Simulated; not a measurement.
## Cs2GaAg and its competing phases

The calculation used DFT PBE, scalar-relativistic, plane waves, PAW. All cells share a 420 eV cutoff and Γ-centred k meshes spaced at most about 0.3 Å⁻¹ (about 0.25 or finer for metals, 2π included). No spin polarisation.

Energies over the elements count from the elements' standard structures at the same level, with no fitted energy shifts.

These are static total energies at zero pressure.

The competitors are the elements and 6 reference phases of this chemical system (from databases or known types: Cs8Ga11, CsGa3, CsGa7, GaAg, GaAg2, GaAg3), relaxed at the same level; other known phases may be missing.

The candidate was reached from: TmAgTe2 type (P-3m1).

```
Cs Ga Ag
1.0
     6.60907    0.00000    0.00000
    -3.30453    5.72362    0.00000
     0.00000    0.00000    5.04512
Cs Ga Ag
2 1 1
Direct
  0.66667 0.33333 0.73598
  0.33333 0.66667 0.26402
  0.00000 0.00000 0.00000
  0.00000 0.00000 0.50000
```

Question: Where does it stand against these competitors?

Answer: Not stable. Its formation energy is 0.029 eV/atom. The lowest competing mixture at this composition is this:

```tsv
phase	space group	source	share of atoms	ΔE_f (eV/atom)
Cs	-	element	0.3182	-0.0025
Ag	-	element	0.2500	-0.0048
Cs8Ga11	R-3c (No. 167)	Materials Project	0.4318	-0.161
```

The lowest database cells of Cs (-0.0025) and Ag (-0.0048) lie slightly below the reference, hence the non-zero entries.

The mixture lies at -0.072 eV/atom, and the candidate lies 101 meV/atom above it. The candidate matches no cell in the subsets of the Crystallography Open Database and the Materials Project at hand. It is metastable at best. Whether it is a true minimum wasn't tested by phonons.
